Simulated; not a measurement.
**Two-dimensional Ga2S3, first-principles data**

Ga2S3:
```yaml
crystal:
  lattice:
    - [3.59308, 0.00000, 0.00000]
    - [-1.79654, 3.11170, 0.00000]
    - [0.00000, 0.00000, 38.00000]
  atoms:
    - { symbol: S, position: [0.66667, 0.33333, 0.42245] }
    - { symbol: Ga, position: [0.00000, 0.00000, 0.44978] }
    - { symbol: S, position: [0.00000, 0.00000, 0.50732] }
    - { symbol: Ga, position: [0.33333, 0.66667, 0.54790] }
    - { symbol: S, position: [0.66667, 0.33333, 0.57755] }
```
The layer is periodic in x and y and isolated along z.

Method: DFT-r²SCAN+D4 with PAW potentials. Lattice and atoms are relaxed at this level; other levels are named.

Structure:

```
Property                                    Result
-------------------------------------  -----------
In-plane lattice                       a = 3.593 Å
Distance between the outermost nuclei       5.89 Å
```

Electronic structure:

```
Quantity                                                                                                                                                                     Result
---------------------------------------------------------------------------------------------------  ------------------------------------------------------------------------------
Band gap                                                                                                                                                         2.21 eV (indirect)
Valence-band maximum                                                                                                                        on the Γ–M line, 30 % of the way from Γ
Conduction-band minimum                                                                                                                                                        at M
Ionisation potential (Kohn–Sham)                                                                                           7.14 from the upper, 5.55 eV from the lower vacuum level
Electron affinity (Kohn–Sham)                                                                                              4.93 from the upper, 3.33 eV from the lower vacuum level
Electron effective mass, in the valley at M                                                                                                          0.26 along x, 1.8 along y (mₑ)
Hole effective mass, in the valley on the Γ–M line, 30 % of the way from Γ                                                                           0.28 along x, 1.7 along y (mₑ)
Electron effective mass with spin–orbit coupling, in the valley at M                                 not resolved: the two spin-split bands meet at M, within the step of the fit
Hole effective mass with spin–orbit coupling, in the valley on the Γ–M line, 30 % of the way from Γ  1.7 along y (mₑ); along x not resolved, as two spin-split bands nearly touch here
Step of the vacuum level across the layer                                                                                                                                   1.60 eV
Gap with spin–orbit coupling                                                                                                                                                2.21 eV
HSE06 gap on the r²SCAN+D4 cell                                                                                                                                             2.77 eV
```

Charges:

```
Item                                          Result
-------------  -------------------------------------
Bader charges  S -0.95 to -0.84, Ga +1.29 to +1.39 e
```

Space group P3m1 (polar In2Se3 (zinc-blende-like)-type). The layer was typed in or built on a layer type; whether it exists free-standing was not checked. The cell was relaxed with r²SCAN+D4 under the symmetry of its start; its stability against distortions is not shown here. Spin–orbit coupling is left out wherever it is not named.

Potentials: the later of the program's two PAW sets.
